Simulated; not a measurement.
InAg: electron density at the nuclei under pressure

```
CELL_PARAMETERS angstrom
3.46479 0.00000 0.00000
0.00000 3.46479 0.00000
0.00000 0.00000 3.46479
ATOMIC_POSITIONS crystal
In 0.50000 0.50000 0.50000
Ag 0.00000 0.00000 0.00000
```

Atom numbers follow the list: In1, Ag2.

The cell is the one relaxed in the Materials Project (mp-1009018), not relaxed further here; entries there can be hypothetical.

No spin–orbit coupling, which matters for the heavy atoms here.

The calculation used DFT, r2SCAN, all-electron PAW with datasets made for the crystal, scalar-relativistic.

The runs use a Γ-centred 12×12×12 k mesh, Fermi–Dirac smearing of 0.08 eV, cutoff 260 eV (chosen by the program for this cell), no spin polarisation.

The contact density is the mean electron density over the nuclear volume; its changes follow the s electrons' response to bonding and compression. Changes below are taken from the unscaled cell, where it is 1.1311e+06 e/Å³ at In1, 946855 e/Å³ at Ag2.

| V/V(cell) | P (GPa) | Δρ(0) In1 (e/Å³) | Δρ(0) Ag2 (e/Å³) |
| --- | --- | --- | --- |
| 0.9405 | 4.4 | -7.10 | ? |
| 1.0000 | -0.2 | 0.00 | 0.00 |
| 1.0600 | -3.3 | ? | ? |

Task: Fill in "Δρ(0) In1 (e/Å³)" for the row "1.0600".

Result: 6.78.

Task: Give the missing entry: row "0.9405", column "Δρ(0) Ag2 (e/Å³)".

Result: 2.30.

Task: What belongs in the row "1.0600", column "Δρ(0) Ag2 (e/Å³)"?

Result: -1.89.

The datasets are made afresh for each cell, so very small changes are uncertain.

Cost: 3 timed runs behind this (inputs of 2 atoms) needed 17 to 25 s of wall time each, on one thread (processor not recorded). The program was a development build.
